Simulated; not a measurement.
Input file for the unnamed code:

Unnamed-code input:
```yaml
crystal:
  lattice:
    - [5.7796702823, 0.0, 0.0]
    - [0.0, 5.7796702823, 0.0]
    - [0.0, 0.0, 5.7796702823]
  atoms:
    - { symbol: N, position: [0.0545858761, 0.0545858761, 0.0545858761] }
    - { symbol: N, position: [0.4454141239, 0.9454141239, 0.5545858761] }
    - { symbol: N, position: [0.5545858761, 0.4454141239, 0.9454141239] }
    - { symbol: N, position: [0.9454141239, 0.5545858761, 0.4454141239] }
    - { symbol: N, position: [0.9454141239, 0.9454141239, 0.9454141239] }
    - { symbol: N, position: [0.5545858761, 0.0545858761, 0.4454141239] }
    - { symbol: N, position: [0.4454141239, 0.5545858761, 0.0545858761] }
    - { symbol: N, position: [0.0545858761, 0.4454141239, 0.5545858761] }
kpoints:
  mp_grid: { grid: [5, 5, 5] }
  band_path:
    path:
      - [[0.0, 0.0, 0.0], [0.0, 0.5, 0.0], [0.5, 0.5, 0.0], [0.0, 0.0, 0.0], [0.5, 0.5, 0.5], [0.0, 0.5, 0.0]]  # Γ-X-M-Γ-R-X
      - [[0.5, 0.5, 0.5], [0.5, 0.5, 0.0], [0.5, 0.0, 0.0]]  # R-M-X_1
      - [VBM, CBM]
    npoints: 16
hamiltonian:
  xc: r2scan
  pseudopotentials: { kind: paw }
scf:
  n_extra_bands: 16
  convergence: { dr2_threshold: 0.0000000001 }
  occupations: { method: fixed }
checkpoint: { write: static.run }
output:
  forces: true
  stress: true
  eigenvalues: true
  cutoff_correction: 700 eV
  dos:
    e_range: [-15.0, 12.0]
    de: 0.05
    nscf_kmesh: { grid: [7, 7, 7] }
    projected: { site_lists: { cell: [N] } }
```

Output (shortened):

```
Pseudopotentials: kind: paw
Pseudopotential: N, paw, valence charge 5
Functional definition: r2SCAN
Crystal: 8 atoms, lattice volume = 193.068 Å³
Basis set: ecut = 500 eV, 4945 PW (Γ), exchange–correlation on 180×180×180 points (64 copies of the dense FFT grid, shifted against one another)
Bands: 36, of which v1, the nominal top of the filled ones, is band 20 counted from 1 (19 counted from 0)
Symmetry: 24 space group operations
Space group: Pa-3 (ITA 205), of the structure as read, at distance tolerance 5.8e-5 Å
k-points: 11 of 125
PAW frozen core: N, regenerated for the run's functional
Initial wavefunctions: pseudopotential atomic-orbital guess
Eigensolver: davidson
Functional: x = r2scan, c = r2scan; τ floored in thin density (d = 2e-4 eV/Å³)
SCF iter   1: F=—  HF=-3078.551923 eV  |F-HF|=—  |Δ(HF+E_count)|=         —  Δρ=7.91e-3  dr2=6.20e-2  dr2_τ=1.78e0  ethr=1.77e-3  ⟨swp⟩=4.0  Hψ=1468  notcnv=0  defer=88
all-band conjugate gradients solve this SCF's bands
preconditioner: auto → Resta (q_TF=auto, 2.099 Å⁻¹)
SCF iter   2: F=—  HF=-3078.621205 eV  |F-HF|=—  |Δ(HF+E_count)|=   6.93e-2  Δρ=3.79e-3  dr2=1.05e-2  dr2_τ=1.64e-3  ethr=1.55e-4  ⟨swp⟩=2.0  Hψ=702  notcnv=0  defer=134
SCF iter   3: F=—  HF=-3078.623224 eV  |F-HF|=—  |Δ(HF+E_count)|=   2.02e-3  Δρ=6.44e-4  dr2=3.10e-4  dr2_τ=1.03e-4  ethr=2.63e-5  ⟨swp⟩=2.0  Hψ=515  notcnv=0  defer=146
SCF iter   4: F=—  HF=-3078.623507 eV  |F-HF|=—  |Δ(HF+E_count)|=   2.83e-4  Δρ=1.87e-4  dr2=2.84e-5  dr2_τ=6.33e-6  ethr=7.74e-7  ⟨swp⟩=2.0  Hψ=510  notcnv=0  defer=151
SCF iter   5: F=—  HF=-3078.623522 eV  |F-HF|=—  |Δ(HF+E_count)|=   1.47e-5  Δρ=2.66e-5  dr2=8.10e-7  dr2_τ=5.53e-8  ethr=7.11e-8  ⟨swp⟩=2.0  Hψ=485  notcnv=0  defer=88
SCF iter   6: F=—  HF=-3078.623468 eV  |F-HF|=—  |Δ(HF+E_count)|=   5.39e-5  Δρ=4.80e-6  dr2=1.28e-8  dr2_τ=3.59e-9  ethr=2.02e-9  ⟨swp⟩=2.0  Hψ=492  notcnv=0  defer=87
SCF iter   7: F=—  HF=-3078.623468 eV  |F-HF|=—  |Δ(HF+E_count)|=   1.41e-8  Δρ=1.57e-6  dr2=1.49e-9  dr2_τ=2.22e-10  ethr=3.20e-11  ⟨swp⟩=2.0  Hψ=485  notcnv=0  defer=87
SCF iter   8: F=-3078.623468 eV  HF=-3078.623468 eV  |F-HF|=5.00e-12  |Δ(HF+E_count)|=   1.95e-9  Δρ=1.66e-7  dr2=1.39e-11  dr2_τ=3.15e-12  ethr=1.00e-12  ⟨swp⟩=10.5  Hψ=2570  notcnv=0
SCF 1 converged in 8 iterations: F = -3078.623468 eV  dr2 = 1.39e-11
NSCF: frozen V_eff on 24 k-points
NSCF: frozen V_eff on 24 k-points
NSCF: frozen V_eff on 24 k-points
NSCF: frozen V_eff on 24 k-points
NSCF: frozen V_eff on 14 k-points
NSCF: frozen V_eff on 10 k-points
NSCF: frozen V_eff on 10 k-points
NSCF: frozen V_eff on 3 k-points
NSCF: frozen V_eff on 131 k-points
NSCF: frozen V_eff on 24 k-points
SCF converged after 8 iterations
Free energy (F): -3078.623468 eV
Harris-Foulkes:  -3078.623468 eV  (|F-HF|=5.00e-12)
Internal energy: -3078.623468 eV  (E = F + TS)
E sigma→0 (E₀):  -3078.623468 eV
Estimated correction to a cutoff of 700 eV: -0.028678 eV
Fermi energy:    -6.491503 eV
--- Per-component energies (eV) ---
  E_band       = -466.521806
  E_kinetic    = 1005.546031
  E_local      = -3076.206025  (includes V_loc(G=0)·N_el)
  E_nonlocal   = 380.836894
  E_hartree    = 994.585976
  E_xc         = -454.634336
  E_vxc        = -653.951695  (∫ρ·V_xc dr)
  E_paw        = -1031.925495  (= ΣΔE_a)
  E_vpaw       = -158.011318  (= ΣTr[D̂ρ^β])
  E_aug_tail   = 0.000142  (compensation charges beyond the density's cutoff)
  E_vtau       = 46.092161  (kinetic-family band-sum trace: ∫τ·v_τ [+ j·A + Jᵃ·Aᵃ] dr)
  E_ewald      = -896.590138
  E_core_change = -0.236517  (= ΣΔE_core)
  E_smearing   =  0.000000  (= −TS)
  E_closure    = 0.000000  (closes the sum)
  Σ components = -3078.623468   (vs F -3078.623468, Δ=0.00e0)
  [band-id]    e_kinetic+e_local+e_nonlocal+2·e_hartree+e_vxc+e_vpaw+e_augmentation_tail+e_vtau = -466.521858   (vs E_band -466.521806, Δ=-5.19e-5)
--- Forces (eV/Å), atoms counted from 1 ---
  atom   1  N      0.00706535     0.00706535     0.00706535
  atom   2  N     -0.00706535    -0.00706535     0.00706535
  atom   3  N      0.00706535    -0.00706535    -0.00706535
  atom   4  N     -0.00706535     0.00706535    -0.00706535
  atom   5  N     -0.00706535    -0.00706535    -0.00706535
  atom   6  N      0.00706535     0.00706535    -0.00706535
  atom   7  N     -0.00706535     0.00706535     0.00706535
  atom   8  N      0.00706535    -0.00706535     0.00706535
  max |Σ_I F_I| component: 2.60e-18 eV/Å
--- Stress (GPa, compression-positive) ---
        0.014056       0.000000       0.000000
        0.000000       0.014056       0.000000
        0.000000       0.000000       0.014056
  P = ⅓ Tr σ = 0.0141 GPa (0.141 kbar)
  The stress holds the Pulay correction. Without it, at fixed plane waves, as pw.x and ABINIT print it: P = -0.0467 GPa
  The stress includes an estimate of the error left by incomplete SCF convergence (largest component 0.0000 GPa).
--- Band table (eV; the first three rows and the last of 11) ---
  k-point 0: bands = ["-25.6439", "-25.6016", "-25.6016", "-25.6016", "-10.2215", "-10.2215", "-10.2215", "-10.0993", "-8.0652", "-8.0652", "-8.0652", "-7.9009", "-7.9009", "-7.7621", "-7.7621", "-7.7621", "-7.2215", "-6.5075", "-6.5075", "-6.5075", "1.7922", "1.7922", "1.7922", "2.5859", "2.5859", "2.5859", "2.8468", "2.8468", "5.4708", "8.3959", "8.3959", "8.3959", "9.1719", "9.1719", "9.1719", "9.7640"]
  k-point 1: bands = ["-25.6398", "-25.6056", "-25.6015", "-25.6015", "-10.2194", "-10.2189", "-10.2096", "-10.1107", "-8.0745", "-8.0564", "-8.0552", "-7.9221", "-7.8910", "-7.8359", "-7.7850", "-7.7783", "-7.0908", "-6.5456", "-6.5015", "-6.5013", "1.8573", "1.8636", "1.9033", "2.5514", "2.5591", "2.6115", "2.7681", "2.8226", "5.5598", "7.5360", "8.3346", "8.5031", "9.0475", "9.2266", "9.4526", "9.5205"]
  k-point 2: bands = ["-25.6292", "-25.6161", "-25.6015", "-25.6015", "-10.2156", "-10.2151", "-10.1786", "-10.1409", "-8.0829", "-8.0634", "-8.0231", "-7.9722", "-7.8853", "-7.8614", "-7.8405", "-7.8181", "-6.8596", "-6.6639", "-6.4917", "-6.4915", "1.9892", "1.9986", "2.1903", "2.4780", "2.4890", "2.5275", "2.6778", "2.7585", "5.9022", "6.5760", "8.3462", "8.6354", "8.7874", "9.1681", "9.2225", "9.2330"]
  k-point 10: bands = ["-25.6149", "-25.6108", "-25.6108", "-25.6108", "-10.2123", "-10.2123", "-10.2094", "-10.2007", "-8.0890", "-8.0559", "-8.0554", "-8.0554", "-7.7877", "-7.7877", "-7.7617", "-7.7617", "-6.7032", "-6.6484", "-6.6484", "-6.6425", "2.3001", "2.3716", "2.3716", "2.3826", "2.5034", "2.5034", "2.5623", "2.5623", "6.6765", "7.0785", "7.0785", "7.2128", "8.2836", "8.4355", "8.4355", "8.7906"]
  band table: 36 of 36 bands, residual norms ≤ 1.0e-3 eV
```

Cost: roughly 90 core-seconds on shared cores.

The r²SCAN relaxation kept the symmetry of its start. The substance is a gas or liquid at ambient conditions; this is its low-temperature solid. A crystal of weakly bound molecules computed without a dispersion correction: the cell and the soft elastic constants depend strongly on that.

Potentials: the later of the program's two PAW sets.

The unnamed code is a plane-wave DFT program.
